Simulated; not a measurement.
# Structures of NaTe: which is lowest?

Plane-wave DFT with scalar-relativistic PAW potentials, cutoff 420 eV, Γ-centred meshes chosen by cell and gap, Gaussian smearing with energies taken to zero width. Every cell was relaxed (cell and atoms) in a run of its own, within the symmetry of its start. Functional: PBE.

Relaxed structures (starts from databases or built by putting these elements on another compound's sites):
A. Fd-3m, 4 atoms in the computed cell, a = 7.842 Å; sites (symmetry × multiplicity) Na -43m × 8, Te -43m × 8; start: built
B. Fm-3m, 2 atoms in the computed cell, a = 6.345 Å; sites (symmetry × multiplicity) Na m-3m × 4, Te m-3m × 4; start: built
C. Pm-3m, 2 atoms in the computed cell, a = 3.841 Å; sites (symmetry × multiplicity) Na m-3m × 1, Te m-3m × 1; start: built

Task: Rank them by energy. Could pressure change the order?

Result:
| structure | group | E − E(lowest) (meV/atom) | V (Å³/atom) | gap on mesh (eV) |
| --- | --- | --- | --- | --- |
| C | Pm-3m | 0.0 | 28.33 | 0.00 |
| B | Fm-3m | 178 | 31.93 | 0.00 |
| A | Fd-3m | 236 | 30.14 | 0.00 |

C is lowest, 178 meV/atom under B. The lowest is also the densest of these, so pressure wouldn't bring one of the others in at first order. Other structures may lie lower than all of these, and vibrations aren't counted.

Spin-orbit coupling is left out, which matters for the bands of heavy elements.

Run times: 3 timed runs behind this (PBE cell relaxation; inputs of 2 to 4 atoms) needed 27 to 46 s of wall time each, on one thread of Arm Neoverse V1. Launch command: `dft run input.yaml --threads 1 --pin off --max-ram 2560MiB --backend cpu --events-out ev --progress --plain --runs-dir out`. The hosts were shared with other jobs. The program was a development build.
